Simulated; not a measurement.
## AcIrGe (BaPtSb-type structure)

Level of theory: DFT, PBEsol, scalar-relativistic, no spin polarisation; plane waves to 600 eV with PAW datasets, Γ-centred 8×8×8 mesh, 0.05 eV Gaussian smearing. The datasets are the program's generated set soft_2.

```yaml
crystal:
  lattice:
    - [4.28237, 0.00000, 0.00000]
    - [-2.14119, 3.70864, 0.00000]
    - [0.00000, 0.00000, 4.43415]
  atoms:
    - { symbol: Ac, position: [0.00000, 0.00000, 0.00000] }
    - { symbol: Ir, position: [0.66667, 0.33333, 0.50000] }
    - { symbol: Ge, position: [0.33333, 0.66667, 0.50000] }
```

This is a trial structure made by placing the elements on a prototype's sites, so it needn't be the stable form.

Cell and atoms are those of this level's equilibrium.

The cell has space group P-6m2 (read at 0.01 Å). In it the stress is -0.05, -0.05, 0.01, 0.00, 0.00, 0.00 GPa and the largest force component 0.000 eV/Å. Each change below starts from this cell, without further relaxation. Stress is in GPa, positive in compression, in the order xx, yy, zz, yz, xz, xy; energies are counted from the cell above and are free energies with the smearing's entropy, which match forces and stress in a metal.

Q: What happens when atom 1 (Ac) is moved by 0.05 Å along z?

A: The energy changes by 4.6 meV per cell, and the force on it along the shift is -0.185 eV/Å (−F/u = 3.70 eV/Å²). Stress: 0.01, 0.01, 0.08, 0.00, 0.00, 0.00.
| atom | Fx (eV/Å) | Fy | Fz |
| --- | --- | --- | --- |
| Ac1 | 0.000 | 0.000 | -0.185 |
| Ir2 | 0.000 | 0.000 | 0.024 |
| Ge3 | 0.000 | 0.000 | 0.160 |
In a harmonic crystal the energy would rise by −½F·u = ½ × 3.70 × 0.05² eV = 4.6 meV, which matches.

Q: A single strain component, atoms carried along, gave the stress -2.34, -3.24, -1.43, 0.00, 0.00, 0.00. Which component, and about how large?

A: An engineering strain of 2 % in yy; the energy changes by 14.8 meV per cell.

Spin–orbit coupling, which matters for such heavy elements, is left out.

Run times: 3 timed runs behind this (PBEsol single point; inputs of 3 atoms) took 9.7 to 33 s of wall time each, on 4 threads of Arm Neoverse V2. Launch command: `dft run input.yaml --threads 4 --pin off --max-ram 4096MiB --backend cpu --events-out ev --progress --plain --runs-dir out`. The hosts were shared, so the times are rough. The program was a development build.
